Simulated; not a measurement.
AlP:
```xyz
4
Lattice="3.5703 0.0000 0.0000 -1.7852 3.0920 0.0000 0.0000 0.0000 5.7567" Properties=species:S:1:pos:R:3 pbc="T T T"
Al     0.0000     0.0000     0.0000
Al     0.0000     0.0000     2.8784
P      0.0000     2.0613     1.4392
P      1.7852     1.0307     4.3175
```

Relaxed with PBEsol. Special points in fractions of this cell's reciprocal vectors: Γ (0.000, 0.000, 0.000); M (0.500, 0.000, 0.000); K (0.333, 0.333, 0.000); A (0.000, 0.000, 0.500); L (0.500, 0.000, 0.500); H (0.333, 0.333, 0.500).

**Question.** List the band energies nearest the Fermi level at these points for PBEsol in a plane-wave PAW code.

**Answer.** In eV from the Fermi level; about four levels below and three above (degenerate sets whole), none deeper than 8.9 eV; points with the same levels are listed once.

```json
[
 {"k": "Γ", "below": "-0.46 -0.46 -0.18 -0.18", "above": "0.55 2.88 3.04"},
 {"k": "M", "below": "-4.39 -3.50 -2.78 -0.44", "above": "1.08 2.13 3.26"},
 {"k": "K", "below": "-3.88 -3.88 -3.33 -3.33 -1.35", "above": "6.47 6.49 6.49"},
 {"k": "A", "below": "-0.23 -0.23 -0.23 -0.23", "above": "3.15 3.15 4.21 4.21 4.21 4.21"},
 {"k": "L", "below": "-1.99 -1.99 -1.93 -1.93", "above": "1.38 1.38 2.80 2.80"},
 {"k": "H", "below": "-5.40 -5.40 -0.52 -0.52", "above": "2.53 2.53 2.95 2.95"}
]
```

Space group P6_3/mmc (NiAs type). The start of the workflow was typed in or built on a structure type; neither database checked (COD, Materials Project) lists it. It is not the phase usual at ambient conditions (space group No. 216). Symmetry was held in the PBEsol relaxation; of distortions, only those at the zone centre were tested.

Potentials: the earlier of the program's two PAW sets. The files were generated under PBE; for other functionals the program regenerates the frozen cores, and for LDA and PBEsol the local potential too.
